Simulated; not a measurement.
Given:

Co$_{3}$CuB:
```
CELL_PARAMETERS angstrom
      3.78094     0.00000     0.00000
      0.00000     3.78094     0.00000
      0.00000     0.00000     3.78094
ATOMIC_POSITIONS crystal
  Co 0.50000 0.50000 0.00000
  Co 0.00000 0.50000 0.50000
  Co 0.50000 0.00000 0.50000
  Cu 0.00000 0.00000 0.00000
  B  0.50000 0.50000 0.50000
```
The run is spin-polarised; directions of the spins, atom by atom: ↑ ↑ ↑ 0 0.

This is the r²SCAN-relaxed structure.

Task: All from the unnamed program at the r²SCAN level (PAW), unless another level is named. Predict the electronic character.

Result: metallic (no gap).

Task: What about the density of states at the Fermi level?

Result: 0.52 states/eV per atom (mean over ±0.08 eV).

Task: Give the formation energy from the elements (no fitted shifts).

Result: 0.23 eV/atom.

Space group Pm-3m (anti-perovskite). The start of the workflow was typed in or built on a structure type; neither database checked (COD, Materials Project) lists it. Its standing as an ambient phase is unchecked. The r²SCAN relaxation kept the symmetry of its start; its stability against distortions is not shown here. Magnetic state: ferromagnetic, chosen from 4 collinear starts compared on coarse meshes (ties went to the first, and starts can fall back to one state), not a proven ground state. Its formation energy is positive at this level, so the cell may be metastable or incomplete. Other orbital occupations within this spin state were not tried. The references are the lowest solids computed at this level, not always the standard phases.

Potentials: the earlier of the program's two PAW sets. The files were generated under PBE; for other functionals the program regenerates the frozen cores, and for LDA and PBEsol the local potential too.
